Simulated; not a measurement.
Geometry optimisation: input, command and trajectory.

```yaml
crystal:
  lattice:
    - [-4.8128723817, 4.8128723817, 0.0]
    - [0.0, 4.8128723817, -4.8128723817]
    - [-4.8128723817, 0.0, -4.8128723817]
  atoms:
    - { symbol: C, position: [0.75, 0.75, 0.75] }
    - { symbol: Si, position: [0.25, 0.25, 0.25] }
    - { symbol: Si, position: [0.5, 0.5, 0.5] }
    - { symbol: C, position: [0.0, 0.0, 0.0] }
    - { symbol: Mo, position: [0.875, 0.625, 0.125] }
    - { symbol: Mo, position: [0.375, 0.125, 0.625] }
    - { symbol: Mo, position: [0.125, 0.375, 0.875] }
    - { symbol: Mo, position: [0.625, 0.875, 0.375] }
    - { symbol: Mo, position: [0.625, 0.125, 0.875] }
    - { symbol: Mo, position: [0.125, 0.625, 0.375] }
    - { symbol: Mo, position: [0.375, 0.875, 0.125] }
    - { symbol: Mo, position: [0.875, 0.375, 0.625] }
    - { symbol: Mo, position: [0.875, 0.125, 0.375] }
    - { symbol: Mo, position: [0.375, 0.625, 0.875] }
    - { symbol: Mo, position: [0.625, 0.375, 0.125] }
    - { symbol: Mo, position: [0.125, 0.875, 0.625] }
basis:
  ecutwfc: 420
kpoints:
  mp_grid: { grid: [6, 6, 6] }
hamiltonian:
  xc: pbe
scf:
  occupations: { method: gaussian, width: 0.1 }
output:
  forces: true
  stress: true
  eigenvalues: true
relax:
  adjacent_minimum: "off"
  f_tol: 0.015
  max_steps: 60
  cell: { stress_tol: 0.15 }
```

```bash
dft run input.yaml --threads 2 --pin off --max-ram 5120MiB --backend cpu --events-out ev --progress --plain --runs-dir out
```

Method: DFT PBE, scalar-relativistic, plane waves, PAW.

Of 5 frames 4 are shown, positions in Å and forces in eV/Å; the SCF threshold varies from step to step. Steps run on the plane waves of an earlier cell, with a Pulay correction in the pressure. The basis is chosen afresh for the last frame, the zero of the energies, and at times for earlier ones too; energy and pressure step there, also at an unchanged geometry. The mark taken_back stands on steps that the optimiser undid.

```xyz
16
Lattice="-4.8129 4.8129 0.0000 0.0000 4.8129 -4.8129 -4.8129 0.0000 -4.8129" Properties=species:S:1:pos:R:3:forces:R:3 pbc="T T T" step=1 free_energy_over_end_meV_per_atom=23.63 pressure_GPa=0.49
C    -7.2193    7.2193   -7.2193    0.0000    0.0000    0.0000
Si   -2.4064    2.4064   -2.4064    0.0000    0.0000    0.0000
Si   -4.8129    4.8129   -4.8129    0.0000    0.0000    0.0000
C     0.0000    0.0000    0.0000    0.0000    0.0000    0.0000
Mo   -4.8129    7.2193   -3.6097    0.7241    0.7241    0.0000
Mo   -4.8129    2.4064   -3.6097   -0.7241   -0.7241    0.0000
Mo   -4.8129    2.4064   -6.0161    0.7241   -0.7241    0.0000
Mo   -4.8129    7.2193   -6.0161   -0.7241    0.7241    0.0000
Mo   -7.2193    3.6097   -4.8129   -0.7241    0.0000    0.7241
Mo   -2.4064    3.6097   -4.8129    0.7241    0.0000   -0.7241
Mo   -2.4064    6.0161   -4.8129    0.7241    0.0000    0.7241
Mo   -7.2193    6.0161   -4.8129   -0.7241    0.0000   -0.7241
Mo   -6.0161    4.8129   -2.4064    0.0000   -0.7241    0.7241
Mo   -6.0161    4.8129   -7.2193    0.0000    0.7241   -0.7241
Mo   -3.6097    4.8129   -2.4064    0.0000    0.7241    0.7241
Mo   -3.6097    4.8129   -7.2193    0.0000   -0.7241   -0.7241
16
Lattice="-4.7931 4.7931 0.0000 0.0000 4.7931 -4.7931 -4.7931 0.0000 -4.7931" Properties=species:S:1:pos:R:3:forces:R:3 pbc="T T T" step=2 free_energy_over_end_meV_per_atom=38.76 pressure_GPa=4.93 taken_back
C    -7.1897    7.1897   -7.1897    0.0000    0.0000    0.0000
Si   -2.3966    2.3966   -2.3966    0.0000    0.0000    0.0000
Si   -4.7931    4.7931   -4.7931    0.0000    0.0000    0.0000
C     0.0000    0.0000    0.0000    0.0000    0.0000    0.0000
Mo   -4.7001    7.2827   -3.5948   -0.9956   -0.9956    0.0000
Mo   -4.8861    2.3035   -3.5948    0.9956    0.9956    0.0000
Mo   -4.7001    2.3035   -5.9914   -0.9956    0.9956    0.0000
Mo   -4.8861    7.2827   -5.9914    0.9956   -0.9956    0.0000
Mo   -7.2827    3.5948   -4.7001    0.9956    0.0000   -0.9956
Mo   -2.3035    3.5948   -4.8861   -0.9956    0.0000    0.9956
Mo   -2.3035    5.9914   -4.7001   -0.9956    0.0000   -0.9956
Mo   -7.2827    5.9914   -4.8861    0.9956    0.0000    0.9956
Mo   -5.9914    4.7001   -2.3035    0.0000    0.9956   -0.9956
Mo   -5.9914    4.8861   -7.2827    0.0000   -0.9956    0.9956
Mo   -3.5948    4.8861   -2.3035    0.0000   -0.9956   -0.9956
Mo   -3.5948    4.7001   -7.2827    0.0000    0.9956    0.9956
16
Lattice="-4.8171 4.8171 0.0000 0.0000 4.8171 -4.8171 -4.8171 0.0000 -4.8171" Properties=species:S:1:pos:R:3:forces:R:3 pbc="T T T" step=3 free_energy_over_end_meV_per_atom=0.31 pressure_GPa=-0.95
C    -7.2256    7.2256   -7.2256    0.0000    0.0000    0.0000
Si   -2.4085    2.4085   -2.4085    0.0000    0.0000    0.0000
Si   -4.8171    4.8171   -4.8171    0.0000    0.0000    0.0000
C     0.0000    0.0000    0.0000    0.0000    0.0000    0.0000
Mo   -4.7774    7.2652   -3.6128    0.0569    0.0569    0.0000
Mo   -4.8567    2.3689   -3.6128   -0.0569   -0.0569    0.0000
Mo   -4.7774    2.3689   -6.0213    0.0569   -0.0569    0.0000
Mo   -4.8567    7.2652   -6.0213   -0.0569    0.0569    0.0000
Mo   -7.2652    3.6128   -4.7774   -0.0569    0.0000    0.0569
Mo   -2.3689    3.6128   -4.8567    0.0569    0.0000   -0.0569
Mo   -2.3689    6.0213   -4.7774    0.0569    0.0000    0.0569
Mo   -7.2652    6.0213   -4.8567   -0.0569    0.0000   -0.0569
Mo   -6.0213    4.7774   -2.3689    0.0000   -0.0569    0.0569
Mo   -6.0213    4.8567   -7.2652    0.0000    0.0569   -0.0569
Mo   -3.6128    4.8567   -2.3689    0.0000    0.0569    0.0569
Mo   -3.6128    4.7774   -7.2652    0.0000   -0.0569   -0.0569
16
Lattice="-4.8110 4.8110 0.0000 0.0000 4.8110 -4.8110 -4.8110 0.0000 -4.8110" Properties=species:S:1:pos:R:3:forces:R:3 pbc="T T T" step=5 free_energy_over_end_meV_per_atom=0.00 pressure_GPa=0.02
C    -7.2165    7.2165   -7.2165    0.0000    0.0000    0.0000
Si   -2.4055    2.4055   -2.4055    0.0000    0.0000    0.0000
Si   -4.8110    4.8110   -4.8110    0.0000    0.0000    0.0000
C     0.0000    0.0000    0.0000    0.0000    0.0000    0.0000
Mo   -4.7678    7.2598   -3.6083   -0.0087   -0.0087    0.0000
Mo   -4.8543    2.3623   -3.6083    0.0087    0.0087    0.0000
Mo   -4.7678    2.3623   -6.0138   -0.0087    0.0087    0.0000
Mo   -4.8543    7.2598   -6.0138    0.0087   -0.0087    0.0000
Mo   -7.2598    3.6083   -4.7678    0.0087    0.0000   -0.0087
Mo   -2.3623    3.6083   -4.8543   -0.0087    0.0000    0.0087
Mo   -2.3623    6.0138   -4.7678   -0.0087    0.0000   -0.0087
Mo   -7.2598    6.0138   -4.8543    0.0087    0.0000    0.0087
Mo   -6.0138    4.7678   -2.3623    0.0000    0.0087   -0.0087
Mo   -6.0138    4.8543   -7.2598    0.0000   -0.0087    0.0087
Mo   -3.6083    4.8543   -2.3623    0.0000   -0.0087   -0.0087
Mo   -3.6083    4.7678   -7.2598    0.0000    0.0087    0.0087
```

The run took 2.1 min on 2 threads of AMD EPYC 7R43 64-Core Processor (Zen 3), on a shared host, peak memory 0.83 GiB.